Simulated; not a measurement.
A run. Input:

Input:
```yaml
crystal:
  lattice:
    - [5.0853346183, 0.0, 0.0]
    - [0.0, 3.364034903, 0.0]
    - [0.0, 0.0, 5.5196126023]
  atoms:
    - { symbol: Si, position: [0.8211377374, 0.75, 0.5871702619] }
    - { symbol: Si, position: [0.1788622626, 0.25, 0.4128297381] }
    - { symbol: Si, position: [0.6788622626, 0.25, 0.0871702619] }
    - { symbol: Si, position: [0.3211377374, 0.75, 0.9128297381] }
    - { symbol: Ni, position: [0.5093509485, 0.25, 0.6874114673] }
    - { symbol: Ni, position: [0.4906490515, 0.75, 0.3125885327] }
    - { symbol: Ni, position: [0.9906490515, 0.75, 0.1874114673] }
    - { symbol: Ni, position: [0.0093509485, 0.25, 0.8125885327] }
kpoints:
  mp_grid: { grid: [8, 12, 8] }
  band_path:
    path:
      - [[0.0, 0.0, 0.0], [0.5, 0.0, 0.0], [0.5, 0.5, 0.0], [0.0, 0.5, 0.0], [0.0, 0.0, 0.0], [0.0, 0.0, 0.5], [0.5, 0.0, 0.5], [0.5, 0.5, 0.5], [0.0, 0.5, 0.5], [0.0, 0.0, 0.5]]  # Γ-X-S-Y-Γ-Z-U-R-T-Z
      - [[0.5, 0.0, 0.0], [0.5, 0.0, 0.5]]  # X-U
      - [[0.0, 0.5, 0.0], [0.0, 0.5, 0.5]]  # Y-T
      - [[0.5, 0.5, 0.0], [0.5, 0.5, 0.5]]  # S-R
    npoints: 9
basis: { xc_grid: 2 }
hamiltonian:
  xc: pbesol
  pseudopotentials: { paw: { folder: ./paw }, kind: paw }
scf:
  n_extra_bands: 16
  convergence: { dr2_threshold: 0.0000000001 }
  occupations: { method: gaussian, width: 0.05 }
checkpoint: { write: metal.run }
output:
  forces: true
  stress: true
  eigenvalues: true
  cutoff_correction: 700 eV
  dos:
    e_range: [-15.0, 12.0]
    de: 0.05
    nscf_kmesh: { grid: [12, 18, 11] }
    projected: { site_lists: { cell: [Ni, Si] } }
```

Output (shortened):

```
Pseudopotential: Si, paw, valence charge 4
Pseudopotential: Ni, paw, valence charge 18
Functional definition: PBEsol
Crystal: 8 atoms, lattice volume = 94.425 Å³
Basis set: ecut = 420 eV, 1845 PW (Γ), exchange–correlation on 72×48×80 points (8 copies of the dense FFT grid, shifted against one another)
Bands: 60, of which v1, the nominal top of the filled ones, is band 44 counted from 1 (43 counted from 0)
Symmetry: 8 space group operations
Space group: Pnma (ITA 62), of the structure as read, at distance tolerance 4.6e-5 Å
k-points: 175 of 768
SCF iter   1: F=—  HF=-25712.219674 eV  |F-HF|=—  |Δ(HF+E_count)|=         —  Δρ=7.70e-2  dr2=6.86e0  ethr=3.10e-3  ⟨swp⟩=5.9  Hψ=42036  notcnv=0  defer=377
preconditioner: auto → Kerker (q_TF=auto, 2.696 Å⁻¹)
SCF iter   2: F=—  HF=-25711.282566 eV  |F-HF|=—  |Δ(HF+E_count)|=   9.37e-1  Δρ=3.73e-2  dr2=2.14e0  ethr=3.10e-3  ⟨swp⟩=2.0  Hψ=13167  notcnv=0  defer=1698
SCF iter   3: F=—  HF=-25710.690682 eV  |F-HF|=—  |Δ(HF+E_count)|=   5.92e-1  Δρ=1.82e-2  dr2=3.49e-1  ethr=2.43e-3  ⟨swp⟩=2.2  Hψ=14629  notcnv=0  defer=1698
SCF iter   4: F=—  HF=-25710.632034 eV  |F-HF|=—  |Δ(HF+E_count)|=   5.86e-2  Δρ=5.36e-3  dr2=1.56e-2  ethr=3.96e-4  ⟨swp⟩=2.1  Hψ=13239  notcnv=0  defer=1676
SCF iter   5: F=—  HF=-25710.631822 eV  |F-HF|=—  |Δ(HF+E_count)|=   2.12e-4  Δρ=1.22e-3  dr2=1.34e-3  ethr=1.78e-5  ⟨swp⟩=2.4  Hψ=14578  notcnv=0  defer=1676
SCF iter   6: F=—  HF=-25710.632002 eV  |F-HF|=—  |Δ(HF+E_count)|=   1.79e-4  Δρ=4.50e-4  dr2=1.86e-4  ethr=1.53e-6  ⟨swp⟩=2.4  Hψ=16015  notcnv=0  defer=1676
SCF iter   7: F=—  HF=-25710.631991 eV  |F-HF|=—  |Δ(HF+E_count)|=   1.09e-5  Δρ=8.88e-5  dr2=7.83e-6  ethr=2.11e-7  ⟨swp⟩=2.4  Hψ=13634  notcnv=0  defer=1676
SCF iter   8: F=—  HF=-25710.631995 eV  |F-HF|=—  |Δ(HF+E_count)|=   4.36e-6  Δρ=2.66e-5  dr2=5.02e-7  ethr=8.90e-9  ⟨swp⟩=2.5  Hψ=15548  notcnv=0  defer=1676
SCF iter  11: F=-25710.631995 eV  HF=-25710.631995 eV  |F-HF|=1.09e-11  |Δ(HF+E_count)|=  1.71e-10  Δρ=1.79e-7  dr2=2.42e-11  ethr=1.00e-12  ⟨swp⟩=11.4  Hψ=53677  notcnv=0
SCF 1 converged in 11 iterations: F = -25710.631995 eV  dr2 = 2.42e-11
NSCF: frozen V_eff on 112 k-points
NSCF: frozen V_eff on 420 k-points
SCF converged after 11 iterations
Free energy (F): -25710.631995 eV
Harris-Foulkes:  -25710.631995 eV  (|F-HF|=1.09e-11)
Internal energy: -25710.630441 eV  (E = F + TS)
E sigma→0 (E₀):  -25710.631218 eV
Entropy (-TS):   -0.001554 eV (-0.194 meV/atom)
Estimated correction to a cutoff of 700 eV: -0.015607 eV
Fermi energy:    14.983512 eV
--- Per-component energies (eV) ---
  E_band       = -1283.629929
  E_kinetic    = 1547.739659
  E_local      = -14914.380215  (includes V_loc(G=0)·N_el)
  E_nonlocal   = -381.032058
  E_hartree    = 7819.896985
  E_xc         = -684.335474
  E_vxc        = -788.606282  (∫ρ·V_xc dr)
  E_paw        = -8474.587002  (= ΣΔE_a)
  E_vpaw       = -2387.149054  (= ΣTr[D̂ρ^β])
  E_aug_tail   = 0.003596  (compensation charges beyond the density's cutoff)
  E_ewald      = -10624.851331
  E_core_change = 0.915400  (= ΣΔE_core)
  E_smearing   = -0.001554  (= −TS)
  E_closure    =  0.000000  (closes the sum)
  Σ components = -25710.631995   (vs F -25710.631995, Δ=0.00e0)
  [band-id]    e_kinetic+e_local+e_nonlocal+2·e_hartree+e_vxc+e_vpaw+e_augmentation_tail = -1283.630385   (vs E_band -1283.629929, Δ=-4.56e-4)
--- Forces (eV/Å), atoms counted from 1 ---
  atom   1  Si     0.00043741     0.00000000    -0.00017141
  atom   2  Si    -0.00043741     0.00000000     0.00017141
  atom   3  Si    -0.00043741     0.00000000    -0.00017141
  atom   4  Si     0.00043741     0.00000000     0.00017141
  atom   5  Ni    -0.00008071     0.00000000    -0.00112635
  atom   6  Ni     0.00008071     0.00000000     0.00112635
  atom   7  Ni     0.00008071     0.00000000    -0.00112635
  atom   8  Ni    -0.00008071     0.00000000     0.00112635
  max |Σ_I F_I| component: 6.94e-18 eV/Å
--- Stress (GPa, compression-positive) ---
        0.001299       0.000000       0.000000
        0.000000       0.018553       0.000000
        0.000000       0.000000       0.009851
  P = ⅓ Tr σ = 0.0099 GPa (0.099 kbar)
--- Band table (eV; the first three rows and the last of 175) ---
  k-point 0: bands = ["-88.7145", "-88.7099", "-88.7090", "-88.7044", "-49.3266", "-49.3193", "-49.3043", "-49.2898", "-49.2620", "-49.2580", "-49.2553", "-49.2492", "-49.2363", "-49.2302", "-49.2108", "-49.2075", "1.7318", "5.2824", "6.4152", "7.0926", …
  k-point 1: bands = ["-88.7144", "-88.7105", "-88.7084", "-88.7045", "-49.3264", "-49.3197", "-49.3036", "-49.2904", "-49.2618", "-49.2581", "-49.2551", "-49.2495", "-49.2359", "-49.2304", "-49.2107", "-49.2077", "1.8058", "4.8875", "6.6939", "7.1268", …
  k-point 2: bands = ["-88.7141", "-88.7114", "-88.7075", "-88.7048", "-49.3257", "-49.3207", "-49.3019", "-49.2919", "-49.2612", "-49.2585", "-49.2546", "-49.2503", "-49.2351", "-49.2310", "-49.2103", "-49.2080", "2.0264", "4.1900", "7.1206", "7.2251", …
  k-point 174: bands = ["-88.7093", "-88.7093", "-88.7093", "-88.7093", "-49.3117", "-49.3117", "-49.3117", "-49.3117", "-49.2453", "-49.2453", "-49.2453", "-49.2453", "-49.2331", "-49.2331", "-49.2331", "-49.2331", "6.2137", "6.2137", "6.2137", "6.2137", …
```

Cost: around 110 core-seconds (rough) on shared cores.

The cell was relaxed with PBEsol under the symmetry of its start; of distortions, only those at the zone centre were tested. No spin polarisation was allowed.

Potentials: the earlier of the program's two PAW sets. The files were generated under PBE; for other functionals the program regenerates the frozen cores, and for LDA and PBEsol the local potential too.

The program is a plane-wave DFT code.
